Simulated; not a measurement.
Input:

Input:
```yaml
crystal:
  lattice:
    - [1.4950050908, 0.8631415916, 6.2089788948]
    - [-1.4950050908, 0.8631415916, 6.2089788948]
    - [0.0, -1.7262831832, 6.2089788948]
  atoms:
    - { symbol: Ir, position: [0.5, 0.5, 0.5] }
    - { symbol: Pt, position: [0.0, 0.0, 0.0] }
    - { symbol: N, position: [0.8938117104, 0.8938117104, 0.8938117104] }
    - { symbol: N, position: [0.1061882896, 0.1061882896, 0.1061882896] }
kpoints:
  mp_grid: { grid: [16, 16, 16] }
basis: { xc_grid: 2 }
hamiltonian:
  xc: pbe
  pseudopotentials: { paw: { folder: ./paw }, kind: paw }
scf:
  occupations: { method: gaussian, width: 0.05 }
relax:
  f_tol: 0.01
  max_steps: 60
  cell: { stress_tol: 0.015 }
output: { eigenvalues: true }
```

Output (shortened):

```
basis.fft_grid_basis auto: the FFT boxes are laid along the combinations [[1, 0, -1], [0, 1, -1], [0, 0, 1]] of the cell's own vectors, 2.990, 2.990 and 6.444 …
Pseudopotential: Ir, paw, valence charge 17
Pseudopotential: Pt, paw, valence charge 18
Pseudopotential: N, paw, valence charge 5
Functional definition: PBE
Crystal: 4 atoms, lattice volume = 48.072 Å³
Basis set: ecut = 420 eV, 915 PW (Γ), FFT grids on a1−a3, a2−a3, a3, exchange–correlation on 40×40×90 points (8 copies of the dense FFT grid, shifted against one another)
Bands: 27, of which v1, the nominal top of the filled ones, is band 23 counted from 1 (22 counted from 0)
Symmetry: 12 space group operations
Space group: R-3m (ITA 166), of the structure as read, at distance tolerance 3.6e-5 Å
k-points: 417 of 4096
SCF 1 converged in 10 iterations: F = -25227.077693 eV  dr2 = 8.57e-9
relax step   1: F+E_penalty+E_count = -25227.07769283 eV  Δ(F+E_penalty+E_count) = +0.000e0 eV  max|allowed force component| = 2.902e-2 eV/Å  Δτ_max = 0.0000 Å  P = -0.364 GPa  Ω = 48.072 Å³  (10 SCF iters, dr2 threshold 1.00e-7 eV, accepted)
Crystal: 4 atoms, lattice volume = 47.937 Å³
SCF 2 converged in 6 iterations: F = -25227.078144 eV  dr2 = 4.15e-9
relax step   2: F+E_penalty+E_count = -25227.07814369 eV  Δ(F+E_penalty+E_count) = -4.509e-4 eV  max|allowed force component| = 3.831e-3 eV/Å  Δτ_max = 0.0012 Å  P = +0.153 GPa  Ω = 47.937 Å³  energy of the carried Pulay correction = +2.277e-4 eV  (6 SCF …
Crystal: 4 atoms, lattice volume = 47.964 Å³
SCF 3 converged in 6 iterations: F = -25227.078111 eV  dr2 = 1.26e-10
relax step   3: F+E_penalty+E_count = -25227.07811092 eV  Δ(F+E_penalty+E_count) = +3.277e-5 eV  max|allowed force component| = 2.321e-3 eV/Å  Δτ_max = 0.0001 Å  P = +0.010 GPa  Ω = 47.964 Å³  energy of the carried Pulay correction = +1.824e-4 eV  (6 SCF …
Crystal: 4 atoms, lattice volume = 47.964 Å³
SCF 4 converged in 9 iterations: F = -25227.077938 eV  dr2 = 9.71e-17
relax step   4: F+E_penalty+E_count = -25227.07793813 eV  Δ(F+E_penalty+E_count) = +1.728e-4 eV  max|allowed force component| = 2.297e-3 eV/Å  Δτ_max = 0.0000 Å  P = +0.004 GPa  Ω = 47.964 Å³  stress off target by 2.20e-2 GPa  SCF on the basis re-selected at …
Crystal: 4 atoms, lattice volume = 47.962 Å³
SCF 5 converged in 6 iterations: F = -25227.077943 eV  dr2 = 2.33e-12
relax step   5: F+E_penalty+E_count = -25227.07794290 eV  Δ(F+E_penalty+E_count) = -4.763e-6 eV  max|allowed force component| = 1.946e-3 eV/Å  Δτ_max = 0.0001 Å  P = +0.002 GPa  Ω = 47.962 Å³  energy of the carried Pulay correction = +3.813e-6 eV  (6 SCF …
Crystal: 4 atoms, lattice volume = 47.962 Å³
SCF 6 converged in 9 iterations: F = -25227.077940 eV  dr2 = 3.49e-15
relax step   6: F+E_penalty+E_count = -25227.07794005 eV  Δ(F+E_penalty+E_count) = +2.847e-6 eV  max|allowed force component| = 1.944e-3 eV/Å  Δτ_max = 0.0000 Å  P = +0.002 GPa  Ω = 47.962 Å³  stress off target by 2.29e-3 GPa  SCF on the basis re-selected at …
SCF converged after 9 iterations
Stability not checked: this state was not tested for a lower state beside it, because too few of the mixer's solves of this state at the end of the SCF gave a …
Free energy (F): -25227.077940 eV
Harris-Foulkes:  -25227.077940 eV  (|F-HF|=1.09e-11)
Internal energy: -25227.073805 eV  (E = F + TS)
E sigma→0 (E₀):  -25227.075873 eV
Entropy (-TS):   -0.004135 eV (-1.034 meV/atom)
Fermi energy:    17.005080 eV
--- Per-component energies (eV) ---
  E_band       = -389.221476
  E_kinetic    = 1386.412623
  E_local      = -3609.403029  (includes V_loc(G=0)·N_el)
  E_nonlocal   = 464.740065
  E_hartree    = 1339.960635
  E_xc         = -577.897187
  E_vxc        = -674.014635  (∫ρ·V_xc dr)
  E_paw        = -19003.763856  (= ΣΔE_a)
  E_vpaw       = -636.880933  (= ΣTr[D̂ρ^β])
  E_aug_tail   = 0.003164  (compensation charges beyond the density's cutoff)
  E_ewald      = -5227.126220
  E_smearing   = -0.004135  (= −TS)
  E_closure    =  0.000000  (closes the sum)
  Σ components = -25227.077940   (vs F -25227.077940, Δ=0.00e0)
--- Forces (eV/Å), atoms counted from 1 ---
  atom   1  Ir     0.00000000     0.00000000     0.00000000
  atom   2  Pt     0.00000000     0.00000000     0.00000000
  atom   3  N      0.00000000     0.00000000     0.00194436
  atom   4  N      0.00000000     0.00000000    -0.00194436
  max |Σ_I F_I| component: 2.17e-19 eV/Å
--- Stress (GPa, compression-positive) ---
        0.002293       0.000000       0.000000
        0.000000       0.002293       0.000000
        0.000000       0.000000       0.001657
  P = ⅓ Tr σ = 0.0021 GPa (0.021 kbar)
--- Band table (eV; the first three rows and the last of 417) ---
  k-point 0: bands = ["-81.4656", "-75.9594", "-36.0091", "-35.3158", "-35.3158", "-32.7449", "-32.7449", "-32.7091", "-0.3571", "2.3902", "7.7503", "10.3123", "10.3123", "11.0714", "14.0522", "14.2575", "14.2575", "14.6152", "14.6152", "15.0770", "15.3554", …
  k-point 1: bands = ["-81.4653", "-75.9589", "-36.0085", "-35.3216", "-35.3173", "-32.7547", "-32.7472", "-32.7076", "-0.2870", "2.3641", "7.8262", "10.2370", "10.3650", "11.1603", "14.0997", "14.1617", "14.2330", "14.4366", "14.5643", "14.9985", "15.0961", …
  k-point 2: bands = ["-81.4646", "-75.9576", "-36.0066", "-35.3380", "-35.3214", "-32.7825", "-32.7538", "-32.7032", "-0.0835", "2.2899", "8.0459", "10.0672", "10.5111", "11.4006", "13.5081", "13.9604", "14.2176", "14.3322", "14.6820", "14.9129", "14.9567", …
  k-point 416: bands = ["-81.4656", "-75.9594", "-36.0090", "-35.3158", "-35.3158", "-32.7449", "-32.7449", "-32.7093", "-0.0363", "1.6839", "9.3885", "10.4214", "10.4214", "10.9999", "11.4239", "13.9537", "13.9537", "14.3376", "14.3376", "14.6645", …
--- Relaxed structure (4 steps of the walk, 4 accepted, 2 SCFs on fresh bases) ---
  F+E_penalty+E_count = -25227.07794005 eV   max|allowed force component| = 1.944e-3 eV/Å   (the final SCF, on the basis selected at the relaxed cell)
  cell:  # Å, volume = 47.9617 Å³
    - [1.4924966076768458, 0.8616933182068304, 6.215515401588364]
    - [-1.4924966076768458, 0.8616933182068304, 6.215515401588364]
    - [-4.976111223817567e-19, -1.7233866364136607, 6.215515401588364]
  atoms:
    - { symbol: Ir, position: [0.5, 0.5, 0.5] }
    - { symbol: Pt, position: [0.0, 0.0, 0.0] }
    - { symbol: N, position: [0.8938804899860935, 0.8938804899860935, 0.8938804899860935] }
    - { symbol: N, position: [0.10611951001390686, 0.10611951001390686, 0.10611951001390686] }
```

Cost: about 2.6 core-minutes (a rough figure) on shared cores.

The crystal is hypothetical: Ir, Pt and N were put on the sites of the PtCoO₂ structure type, and neither database checked (COD, Materials Project) lists it. The PBE relaxation kept the symmetry of its start; its stability against distortions is not shown here. The run is not spin-polarised. Its formation energy is positive at this level, so it is at best metastable against the elements. Scalar-relativistic: spin–orbit coupling is off unless named, which matters more the heavier the elements.

Potentials: the earlier of the program's two PAW sets.

The program is a plane-wave DFT code.
